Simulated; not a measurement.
CuW:
```xyz
2
Lattice="2.4235 0.0000 0.0000 0.0000 4.5819 0.0000 0.0000 0.0000 26.0000" Properties=species:S:1:pos:R:3 pbc="T T F"
Cu     0.0000     0.0000    13.0000
W      1.2118     2.2909    13.0000
```
Free-standing layer in the xy plane with vacuum along z and no interaction between images.

Relaxed with PBE.

Problem. Tabulate the total density of states from PBE in a plane-wave PAW code.

Solution. States/eV per cell of 2 atoms, means over 0.25 eV bins, energy of the bin centre from the Fermi level.

```tsv
E (eV)	total
-6.95	0.00
-6.70	0.25
-6.45	0.32
-6.20	0.34
-5.95	0.36
-5.70	0.38
-5.45	0.42
-5.20	0.55
-4.95	0.89
-4.70	1.40
-4.45	2.66
-4.20	2.28
-3.95	1.76
-3.70	1.63
-3.45	2.01
-3.20	5.20
-2.95	8.60
-2.70	5.31
-2.45	5.26
-2.20	5.69
-1.95	5.29
-1.70	2.21
-1.45	2.22
-1.20	2.23
-0.95	1.94
-0.70	2.58
-0.45	3.09
-0.20	2.43
0.05	1.94
0.30	1.84
0.55	2.20
0.80	2.73
1.05	2.42
1.30	2.96
1.55	1.98
1.80	0.73
2.05	0.57
2.30	0.59
2.55	0.59
2.80	0.62
3.05	0.96
3.30	1.10
3.55	1.35
3.80	1.24
4.05	1.51
4.30	1.63
4.55	2.04
4.80	1.22
```

Space group Pmmm. The layer was typed in or built on a layer type; whether it exists free-standing was not checked. It is flat by the symmetry kept. Symmetry was held in the PBE relaxation; whether a distortion lowers the energy is not shown. The run is not spin-polarised. Scalar-relativistic: spin–orbit coupling is off unless named, which matters more the heavier the elements.

Potentials: the later of the program's two PAW sets.
